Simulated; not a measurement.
Input file for the program:

Input:
```yaml
crystal:
  lattice:
    - [3.9744676698, 0.0, 0.0]
    - [-1.9872338349, 3.4419899686, 0.0]
    - [0.0, 0.0, 5.1648441525]
  atoms:
    - { symbol: Ni, position: [0.0, 0.0, 0.0] }
    - { symbol: Ni, position: [0.0, 0.0, 0.5] }
    - { symbol: Sb, position: [0.3333333333, 0.6666666667, 0.25] }
    - { symbol: Sb, position: [0.6666666667, 0.3333333333, 0.75] }
kpoints:
  mp_grid: { grid: [12, 12, 8] }
basis: { xc_grid: 2 }
hamiltonian:
  xc: pbe
  pseudopotentials: { kind: paw }
scf:
  occupations: { method: gaussian, width: 0.05 }
relax:
  f_tol: 0.01
  max_steps: 60
  cell: { stress_tol: 0.015 }
output: { eigenvalues: true }
```

Output (shortened):

```
Pseudopotential: Ni, paw, valence charge 18
Pseudopotential: Sb, paw, valence charge 15
Functional definition: PBE
Crystal: 4 atoms, lattice volume = 70.655 Å³
Basis set: ecut = 420 eV, 1409 PW (Γ), exchange–correlation on 54×54×72 points (8 copies of the dense FFT grid, shifted against one another)
Bands: 40, of which v1, the nominal top of the filled ones, is band 33 counted from 1 (32 counted from 0)
Symmetry: 24 space group operations
Space group: P63/mmc (ITA 194), of the structure as read, at distance tolerance 4.1e-5 Å
k-points: 95 of 1152
SCF iter   1: F=—  HF=-24649.458707 eV  |F-HF|=—  |Δ(HF+E_count)|=         —  Δρ=5.75e-3  dr2=1.34e-2  ethr=1.77e-3  ⟨swp⟩=6.6  Hψ=15175  notcnv=0  defer=4
preconditioner: auto → Kerker (q_TF=auto, 2.697 Å⁻¹)
SCF iter   2: F=—  HF=-24649.457581 eV  |F-HF|=—  |Δ(HF+E_count)|=   1.13e-3  Δρ=1.97e-3  dr2=1.79e-3  ethr=2.04e-5  ⟨swp⟩=2.0  Hψ=6833  notcnv=0  defer=48
SCF iter   3: F=—  HF=-24649.457456 eV  |F-HF|=—  |Δ(HF+E_count)|=   1.25e-4  Δρ=7.08e-4  dr2=3.96e-4  ethr=2.71e-6  ⟨swp⟩=1.1  Hψ=3622  notcnv=0  defer=48
SCF iter   4: F=—  HF=-24649.457443 eV  |F-HF|=—  |Δ(HF+E_count)|=   1.27e-5  Δρ=1.40e-4  dr2=2.00e-5  ethr=6.00e-7  ⟨swp⟩=1.5  Hψ=3786  notcnv=0  defer=48
SCF iter   5: F=—  HF=-24649.457430 eV  |F-HF|=—  |Δ(HF+E_count)|=   1.32e-5  Δρ=5.43e-5  dr2=1.34e-6  ethr=3.03e-8  ⟨swp⟩=2.0  Hψ=5105  notcnv=0  defer=48
SCF iter   6: F=—  HF=-24649.457430 eV  |F-HF|=—  |Δ(HF+E_count)|=   1.65e-7  Δρ=1.08e-5  dr2=1.04e-7  ethr=2.02e-9  ⟨swp⟩=2.0  Hψ=5163  notcnv=0  defer=48
SCF iter   7: F=-24649.457430 eV  HF=-24649.457430 eV  |F-HF|=3.34e-9  |Δ(HF+E_count)|=   6.09e-9  Δρ=3.12e-6  dr2=3.29e-9  ethr=1.52e-10  ⟨swp⟩=8.0  Hψ=16405  notcnv=0
SCF 1 converged in 7 iterations: F = -24649.457430 eV  dr2 = 3.29e-9
relax step   1: F+E_penalty+E_count = -24649.45742986 eV  Δ(F+E_penalty+E_count) = +0.000e0 eV  max|allowed force component| = 3.701e-17 eV/Å  Δτ_max = 0.0000 Å  P = -0.135 GPa  Ω = 70.655 Å³  (7 SCF iters, dr2 threshold 1.00e-7 eV, accepted)
Crystal: 4 atoms, lattice volume = 70.555 Å³
iter 1 solved again at ethr=6.79e-8 eV; its pass at ethr=3.10e-3 eV (dr2=4.48e-5 eV) is discarded
SCF iter   1: F=—  HF=-24649.457538 eV  |F-HF|=—  |Δ(HF+E_count)|=         —  Δρ=2.16e-4  dr2=4.75e-5  ethr=6.79e-8  ⟨swp⟩=2.0  Hψ=16600  notcnv=0
preconditioner: auto → Kerker (q_TF=auto, 2.698 Å⁻¹)
SCF iter   2: F=—  HF=-24649.457521 eV  |F-HF|=—  |Δ(HF+E_count)|=   1.72e-5  Δρ=1.05e-4  dr2=1.60e-5  ethr=6.79e-8  ⟨swp⟩=1.0  Hψ=3800  notcnv=0
SCF iter   3: F=—  HF=-24649.457517 eV  |F-HF|=—  |Δ(HF+E_count)|=   3.14e-6  Δρ=4.32e-5  dr2=1.91e-6  ethr=2.42e-8  ⟨swp⟩=1.3  Hψ=3841  notcnv=0
SCF iter   4: F=—  HF=-24649.457517 eV  |F-HF|=—  |Δ(HF+E_count)|=   2.38e-7  Δρ=1.65e-5  dr2=1.29e-7  ethr=2.90e-9  ⟨swp⟩=2.0  Hψ=4519  notcnv=0
iter 5 did not close the SCF: its close was put off for the readings that it lacked (scf_convergence_deferred on its scf_iter line)
SCF iter   5: F=-24649.457517 eV  HF=-24649.457517 eV  |F-HF|=1.32e-9  |Δ(HF+E_count)|=   9.59e-9  Δρ=3.35e-6  dr2=9.95e-9  ethr=1.96e-10  ⟨swp⟩=2.4  Hψ=5389  notcnv=0
SCF iter   6: F=-24649.457517 eV  HF=-24649.457517 eV  |F-HF|=6.80e-10  |Δ(HF+E_count)|=   2.44e-9  Δρ=1.46e-6  dr2=2.28e-9  ethr=1.51e-11  ⟨swp⟩=2.0  Hψ=12065  notcnv=0
SCF 2 converged in 6 iterations: F = -24649.457517 eV  dr2 = 2.28e-9
relax step   2: F+E_penalty+E_count = -24649.45751727 eV  Δ(F+E_penalty+E_count) = -8.741e-5 eV  max|allowed force component| = 9.830e-18 eV/Å  Δτ_max = 0.0000 Å  P = +0.024 GPa  Ω = 70.555 Å³  energy of the carried Pulay correction = +3.830e-5 eV  (6 SCF …
Crystal: 4 atoms, lattice volume = 70.569 Å³
iter 1 solved again at ethr=1.74e-9 eV; its pass at ethr=3.10e-3 eV (dr2=1.15e-6 eV) is discarded
SCF iter   1: F=—  HF=-24649.457528 eV  |F-HF|=—  |Δ(HF+E_count)|=         —  Δρ=4.55e-5  dr2=1.15e-6  ethr=1.74e-9  ⟨swp⟩=2.0  Hψ=16506  notcnv=0
preconditioner: auto → Kerker (q_TF=auto, 2.698 Å⁻¹)
SCF iter   2: F=—  HF=-24649.457515 eV  |F-HF|=—  |Δ(HF+E_count)|=   1.24e-5  Δρ=1.98e-5  dr2=2.66e-7  ethr=1.74e-9  ⟨swp⟩=1.0  Hψ=3800  notcnv=0
SCF iter   3: F=—  HF=-24649.457515 eV  |F-HF|=—  |Δ(HF+E_count)|=   4.70e-8  Δρ=7.86e-6  dr2=5.00e-8  ethr=4.04e-10  ⟨swp⟩=1.0  Hψ=3800  notcnv=0
iter 4 did not close the SCF: its close was put off for the readings that it lacked (scf_convergence_deferred on its scf_iter line)
SCF iter   4: F=-24649.457515 eV  HF=-24649.457515 eV  |F-HF|=2.62e-10  |Δ(HF+E_count)|=   5.85e-9  Δρ=2.22e-6  dr2=2.73e-9  ethr=7.58e-11  ⟨swp⟩=2.0  Hψ=4372  notcnv=0
iter 5 did not close the SCF: its close was put off for the readings that it lacked (scf_convergence_deferred on its scf_iter line)
SCF iter   5: F=-24649.457515 eV  HF=-24649.457515 eV  |F-HF|=2.91e-11  |Δ(HF+E_count)|=  6.55e-11  Δρ=5.19e-7  dr2=1.76e-10  ethr=4.13e-12  ⟨swp⟩=2.4  Hψ=6651  notcnv=0
SCF iter   6: F=-24649.457515 eV  HF=-24649.457515 eV  |F-HF|=2.18e-11  |Δ(HF+E_count)|=  5.82e-11  Δρ=2.03e-7  dr2=4.11e-11  ethr=1.00e-12  ⟨swp⟩=2.1  Hψ=11402  notcnv=0
SCF 3 converged in 6 iterations: F = -24649.457515 eV  dr2 = 4.11e-11
relax step   3: F+E_penalty+E_count = -24649.45751515 eV  Δ(F+E_penalty+E_count) = +2.116e-6 eV  max|allowed force component| = 3.123e-17 eV/Å  Δτ_max = 0.0000 Å  P = +0.002 GPa  Ω = 70.569 Å³  energy of the carried Pulay correction = +3.311e-5 eV  (6 SCF …
Crystal: 4 atoms, lattice volume = 70.569 Å³
iter 1 solved again at ethr=1.24e-7 eV; its pass at ethr=3.10e-3 eV (dr2=8.20e-5 eV) is discarded
SCF iter   1: F=—  HF=-24649.457496 eV  |F-HF|=—  |Δ(HF+E_count)|=         —  Δρ=1.95e-6  dr2=9.10e-10  ethr=1.24e-7  ⟨swp⟩=3.1  Hψ=25982  notcnv=0
preconditioner: auto → Kerker (q_TF=auto, 2.698 Å⁻¹)
SCF iter   2: F=—  HF=-24649.457483 eV  |F-HF|=—  |Δ(HF+E_count)|=   1.28e-5  Δρ=1.63e-6  dr2=9.91e-10  ethr=1.38e-12  ⟨swp⟩=3.7  Hψ=10696  notcnv=0
SCF iter   3: F=—  HF=-24649.457483 eV  |F-HF|=—  |Δ(HF+E_count)|=  2.55e-11  Δρ=3.44e-7  dr2=4.19e-11  ethr=1.38e-12  ⟨swp⟩=1.0  Hψ=3801  notcnv=0
SCF iter   4: F=—  HF=-24649.457483 eV  |F-HF|=—  |Δ(HF+E_count)|=  7.28e-12  Δρ=9.02e-8  dr2=5.23e-12  ethr=1.00e-12  ⟨swp⟩=1.0  Hψ=3800  notcnv=0
iter 5 did not close the SCF: its close was put off for the readings that it lacked (scf_convergence_deferred on its scf_iter line)
SCF iter   5: F=-24649.457483 eV  HF=-24649.457483 eV  |F-HF|=0.00e0  |Δ(HF+E_count)|=    0.00e0  Δρ=4.41e-8  dr2=1.77e-12  ethr=1.00e-12  ⟨swp⟩=1.0  Hψ=3800  notcnv=0
iter 6 did not close the SCF: its close was put off for the readings that it lacked (scf_convergence_deferred on its scf_iter line)
SCF iter   6: F=-24649.457483 eV  HF=-24649.457483 eV  |F-HF|=0.00e0  |Δ(HF+E_count)|=  7.28e-12  Δρ=2.13e-8  dr2=3.33e-13  ethr=1.00e-12  ⟨swp⟩=1.0  Hψ=3800  notcnv=0
iter 7 did not close the SCF: its close was put off for the readings that it lacked (scf_convergence_deferred on its scf_iter line)
SCF iter   7: F=-24649.457483 eV  HF=-24649.457483 eV  |F-HF|=3.64e-12  |Δ(HF+E_count)|=  3.64e-12  Δρ=3.95e-9  dr2=1.20e-14  ethr=1.00e-12  ⟨swp⟩=1.0  Hψ=3800  notcnv=0
iter 8 did not close the SCF: its close was put off for the readings that it lacked (scf_convergence_deferred on its scf_iter line)
SCF iter   8: F=-24649.457483 eV  HF=-24649.457483 eV  |F-HF|=0.00e0  |Δ(HF+E_count)|=  3.64e-12  Δρ=1.58e-9  dr2=1.95e-15  ethr=1.00e-12  ⟨swp⟩=1.0  Hψ=3800  notcnv=0
SCF iter   9: F=-24649.457483 eV  HF=-24649.457483 eV  |F-HF|=0.00e0  |Δ(HF+E_count)|=  7.28e-12  Δρ=3.71e-10  dr2=1.47e-16  ethr=1.00e-12  ⟨swp⟩=2.2  Hψ=10801  notcnv=0
SCF 4 converged in 9 iterations: F = -24649.457483 eV  dr2 = 1.47e-16
relax step   4: F+E_penalty+E_count = -24649.45748276 eV  Δ(F+E_penalty+E_count) = +3.240e-5 eV  max|allowed force component| = 3.701e-17 eV/Å  Δτ_max = 0.0000 Å  P = +0.002 GPa  Ω = 70.569 Å³  stress off target by 4.68e-3 GPa  SCF on the basis re-selected at …
basis re-selected at this cell: Δ(F+E_penalty+E_count) = +3.240e-5 eV, ΔP = +0.000 GPa vs the last step
the relaxation is at rest under the 24 symmetry operations that the run kept from its start: a minimum is not shown …
SCF converged after 9 iterations
Stability not checked: this state was not tested for a lower state beside it, because too few of the mixer's solves of this state at the end of the SCF gave a …
Free energy (F): -24649.457483 eV
Harris-Foulkes:  -24649.457483 eV  (|F-HF|=0.00e0)
Internal energy: -24649.455305 eV  (E = F + TS)
E sigma→0 (E₀):  -24649.456394 eV
Entropy (-TS):   -0.002177 eV (-0.544 meV/atom)
Fermi energy:    14.729703 eV
--- Per-component energies (eV) ---
  E_band       = -896.524365
  E_kinetic    = 985.892788
  E_local      = -11216.732266  (includes V_loc(G=0)·N_el)
  E_nonlocal   = 2007.705536
  E_hartree    = 4901.191337
  E_xc         = -447.433638
  E_vxc        = -412.760562  (∫ρ·V_xc dr)
  E_paw        = -12423.165496  (= ΣΔE_a)
  E_vpaw       = -2063.013562  (= ΣTr[D̂ρ^β])
  E_aug_tail   = 0.001026  (compensation charges beyond the density's cutoff)
  E_ewald      = -8456.914593
  E_smearing   = -0.002177  (= −TS)
  E_closure    =  0.000000  (closes the sum)
  Σ components = -24649.457483   (vs F -24649.457483, Δ=0.00e0)
  [band-id]    e_kinetic+e_local+e_nonlocal+2·e_hartree+e_vxc+e_vpaw+e_augmentation_tail = -896.524366   (vs E_band -896.524365, Δ=-5.79e-7)
--- Forces (eV/Å), atoms counted from 1 ---
  atom   1  Ni     0.00000000     0.00000000     0.00000000
  atom   2  Ni     0.00000000     0.00000000     0.00000000
  atom   3  Sb     0.00000000     0.00000000     0.00000000
  atom   4  Sb     0.00000000     0.00000000     0.00000000
  max |Σ_I F_I| component: 1.39e-17 eV/Å
--- Stress (GPa, compression-positive) ---
        0.004682       0.000000       0.000000
        0.000000       0.004682       0.000000
        0.000000       0.000000      -0.001896
  P = ⅓ Tr σ = 0.0025 GPa (0.025 kbar)
--- Band table (eV; the first three rows and the last of 95) ---
  k-point 0: bands = ["-88.5033", "-88.4963", "-48.9407", "-48.9407", "-48.9333", "-48.9333", "-48.9187", "-48.8387", "-14.5360", "-14.5360", "-14.5198", "-14.5047", "-14.4819", "-14.4819", "-14.4816", "-14.4816", "-14.4815", "-14.4815", "1.9449", "6.3405", …
  k-point 1: bands = ["-88.5031", "-88.4966", "-48.9404", "-48.9404", "-48.9336", "-48.9336", "-48.9156", "-48.8418", "-14.5349", "-14.5349", "-14.5192", "-14.5052", "-14.4900", "-14.4900", "-14.4807", "-14.4807", "-14.4754", "-14.4754", "2.0321", "5.8297", …
  k-point 2: bands = ["-88.5023", "-88.4974", "-48.9396", "-48.9396", "-48.9344", "-48.9344", "-48.9070", "-48.8505", "-14.5316", "-14.5316", "-14.5174", "-14.5067", "-14.4996", "-14.4996", "-14.4781", "-14.4781", "-14.4718", "-14.4718", "2.2927", "4.9322", …
  k-point 94: bands = ["-88.4998", "-88.4998", "-48.9373", "-48.9373", "-48.9372", "-48.9372", "-48.8787", "-48.8787", "-14.5279", "-14.5279", "-14.5129", "-14.5129", "-14.4884", "-14.4884", "-14.4741", "-14.4741", "-14.4739", "-14.4739", "5.2392", "5.2392", …
--- Relaxed structure (3 steps of the walk, 3 accepted, 1 SCFs on fresh bases) ---
  F+E_penalty+E_count = -24649.45748276 eV   max|allowed force component| = 3.701e-17 eV/Å   (the final SCF, on the basis selected at the relaxed cell)
  cell:  # Å, volume = 70.5689 Å³
    - [3.9740860523953265, 0.0, 0.0]
    - [-1.9870430261976633, 3.4416594781997687, 0.0]
    - [0.0, 0.0, 5.1595041742058285]
  atoms:
    - { symbol: Ni, position: [0.0, 0.0, 0.0] }
    - { symbol: Ni, position: [0.0, 0.0, 0.5] }
    - { symbol: Sb, position: [0.33333333333333326, 0.6666666666666666, 0.25] }
    - { symbol: Sb, position: [0.6666666666666667, 0.33333333333333326, 0.7500000000000001] }
```

Cost: very roughly 50 core-seconds on shared cores.

Space group P6_3/mmc (NiAs type). Symmetry was held in the PBE relaxation. The run is not spin-polarised. Scalar-relativistic: spin–orbit coupling is off unless named, which matters more the heavier the elements.

Potentials: the later of the program's two PAW sets.

The program is a plane-wave DFT code.
